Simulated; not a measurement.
BiSbPd₂: what symmetry allows forces and stress to be

```yaml
crystal:
  lattice:
    - [3.90571, 0.00000, 0.00000]
    - [-1.95285, 3.38244, 0.00000]
    - [0.00000, 0.00000, 5.81848]
  atoms:
    - { symbol: Sb, position: [0.66667, 0.33333, 0.00000] }
    - { symbol: Bi, position: [0.00000, 0.00000, 0.50000] }
    - { symbol: Pd, position: [0.33333, 0.66667, 0.74906] }
    - { symbol: Pd, position: [0.33333, 0.66667, 0.25094] }
```

Theory: DFT PBEsol, scalar-relativistic, plane waves, PAW.

Plane waves to 420 eV, a k mesh through Γ of 12×12×8 on the computed 4-atom cell and Gaussian smearing (0.10 eV); no spin polarisation.

This distorted cell has space group P-6m2, with 12 operations.

Question: Without a calculation: in which directions can each atom feel a force?

Answer: A force must be left unchanged by every operation that keeps its atom in place, so it lies in the space that those operations leave fixed. Atoms that the group maps onto each other feel forces of one size.
| atom | site symmetry | operations at the site | equivalent to atom | allowed force (Cartesian) |
| --- | --- | --- | --- | --- |
| Sb1 | -6m2 | 12 | 1 | none |
| Bi2 | -6m2 | 12 | 2 | none |
| Pd3 | 3m. | 6 | 3 | along (0.00, 0.00, 1.00) |
| Pd4 | 3m. | 6 | 3 | along (0.00, 0.00, 1.00) |

That leaves 1 independent force component of 12. A relaxation in this cell that keeps the symmetry moves the atoms in these directions alone.

Question: And the stress tensor?

Answer: It must be invariant under the point group, which leaves 2 independent components: yz, xz, xy vanish; xx = yy.

Question: Do the computed values obey this?

Answer: Yes. Forces (eV/Å):
```
Sb1  0.000  0.000  0.000
Bi2  0.000  0.000  0.000
Pd3  0.000  0.000  0.852
Pd4  0.000  0.000 -0.852
```

Stress (GPa, compression positive, xx yy zz yz xz xy): 16.77 16.77 8.95 0.00 0.00 0.00. The program imposes the same operations on density, forces and stress, so this confirms the analysis and is no independent test of the calculation.

Spin–orbit coupling is left out, which can shift energies with elements as heavy as these.

The PBEsol single point behind this (4 atoms in its input) took 11 s (wall time) on one thread (processor not recorded). The program was a development build.
